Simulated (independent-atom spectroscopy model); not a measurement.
Li₂BPt₃: ion backscattering

Material: Li₂BPt₃, density 12.93 g/cm³ (from a DFT-relaxed cell). Calculated for a thin film: kinematic factor at the mean atomic weight, Rutherford cross section in the laboratory frame with L'Ecuyer screening, area = atoms × cross section. Energy loss, isotope splitting and nuclear resonances are left out, resolution is ideal, and atoms about as light as the ion give no peak.

Input settings:

```yaml
task: "rbs"
elements: ["Li", "B", "Pt"]
counts: [2, 1, 3]
density: 12.93   # g/cm^3
ion: "He"
ion_energy: 2.0   # MeV
scattering_angle: 170   # deg
```

Conditions: 2 MeV ⁴He ions, scattering angle 170°.

```csv
energy (keV),assignment,relative intensity,kinematic factor,cross section (b/sr)
147,Li,0.045,0.0733,0.00533
427,B,0.10,0.2136,0.0246
1844,Pt,100.0,0.9218,7.87
```

Question: How do the shares of the listed intensity compare with the atomic fractions?

Answer: Pt: 99.9 % of the intensity, 50.0 % of the atoms; B: 0.1 % of the intensity, 16.7 % of the atoms; Li: 0.0 % of the intensity, 33.3 % of the atoms. The Rutherford cross section grows roughly as Z².
